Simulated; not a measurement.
An input:

Input:
```yaml
crystal:
  lattice:
    - [1.4082381168, 0.8130466558, 6.1052797327]
    - [-1.4082381168, 0.8130466558, 6.1052797327]
    - [0.0, -1.6260933116, 6.1052797327]
  atoms:
    - { symbol: Ru, position: [0.5, 0.5, 0.5] }
    - { symbol: Ni, position: [0.0, 0.0, 0.0] }
    - { symbol: N, position: [0.9022445691, 0.9022445691, 0.9022445691] }
    - { symbol: N, position: [0.0977554309, 0.0977554309, 0.0977554309] }
kpoints:
  mp_grid: { grid: [17, 17, 17] }
basis: { xc_grid: 2 }
hamiltonian:
  xc: pbe
  pseudopotentials: { kind: paw }
scf:
  occupations: { method: gaussian, width: 0.05 }
relax:
  f_tol: 0.01
  max_steps: 60
  cell: { stress_tol: 0.03 }
output: { eigenvalues: true }
```

### Question
How many symmetry operations and irreducible k-points will the run report?

### Answer
12 operations, 489 of 4913 k-points.

### Question
With a cutoff of 420 eV, how many plane waves at Γ?

### Answer
843.

It took about 110 core-seconds (a rough figure) on shared server cores.

Space group R-3m. The start of the workflow was typed in or built on a structure type; neither database checked (COD, Materials Project) lists it. Whether it is the stable phase at ambient conditions was not checked. The PBE relaxation kept the symmetry of its start; whether a distortion lowers the energy is not shown. The run is not spin-polarised. Its formation energy is positive at this level, so the cell may be metastable or incomplete.

Potentials: the later of the program's two PAW sets.

The program is a plane-wave DFT code.
